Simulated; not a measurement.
BP:
```yaml
crystal:
  lattice:
    - [5.55135, 0.00000, 0.00000]
    - [0.00000, 5.55135, 0.00000]
    - [0.00000, 0.00000, 3.19658]
  atoms:
    - { symbol: B, position: [0.17836, 0.17836, 0.00000] }
    - { symbol: B, position: [0.82164, 0.82164, 0.00000] }
    - { symbol: P, position: [0.81926, 0.18074, 0.00000] }
    - { symbol: P, position: [0.18074, 0.81926, 0.00000] }
    - { symbol: P, position: [0.68074, 0.68074, 0.50000] }
    - { symbol: P, position: [0.31926, 0.31926, 0.50000] }
    - { symbol: B, position: [0.32164, 0.67836, 0.50000] }
    - { symbol: B, position: [0.67836, 0.32164, 0.50000] }
```

Relaxed with r²SCAN.

**Question.** Give charges and volumes of the independent atoms from Bader basins, plane-wave PAW r²SCAN.

**Answer.** 

```csv
atom,Bader charge (e),Bader volume (Å³)
B1,+0.65,6.7
P3,-0.65,17.9
```

Space group P4_2/mnm. The start of the workflow was typed in or built on a structure type; neither database checked (COD, Materials Project) lists it. It is not the phase usual at ambient conditions (space group No. 216). The cell was relaxed with r²SCAN under the symmetry of its start; its stability against distortions is not shown here.

Potentials: the earlier of the program's two PAW sets. The files were generated under PBE; for other functionals the program regenerates the frozen cores, and for LDA and PBEsol the local potential too.
